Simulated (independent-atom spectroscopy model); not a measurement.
Line intensities are computed for a thin foil, without absorption or detector efficiency. Only a fixed set of main lines is modelled (Kα, Kβ; from Sc Lℓ, Lη, Lα, Lβ1-4,6,15, Lγ1-3; from Gd Mα and Mβ, which are rough), and Siegbahn partners within 80 eV are merged at their weighted mean. Lines under 0.5 % are left out. Conditions: 80 keV beam, spectrum up to 10 keV.

Q: Every element of the compound shows at least one peak. Which elements are present, and in what ratio?

```csv
energy (keV),relative intensity
0.525,100.0
2.347,97.1
2.444,50.1
3.954,2.0
4.331,0.63
4.465,51.7
4.827,22.8
4.897,8.9
5.157,8.2
5.531,3.7
5.804,2.0
9.184,2.5
```

In this model the signal per atom, relative to the largest, is 0.343 for the peak at 0.525, 1.00 for the peak at 2.347, 0.532 for the peak at 4.465.

A: BaPbO₃. Assignments: 0.525 O Kα1,2, 2.347 Pb Mα1,2, 2.444 Pb Mβ, 3.954 Ba Lℓ, 4.331 Ba Lη, 4.465 Ba Lα1,2, 4.827 Ba Lβ1, 4.897 Ba Lβ3,4, 5.157 Ba Lβ2,15, 5.531 Ba Lγ1, 5.804 Ba Lγ2,3, 9.184 Pb Lℓ. Intensity over signal per atom gives O 100.0/0.343 ≈ 290, Pb 97.1/1.00 ≈ 97, Ba 51.7/0.532 ≈ 97, in the ratio 3 : 1 : 1.
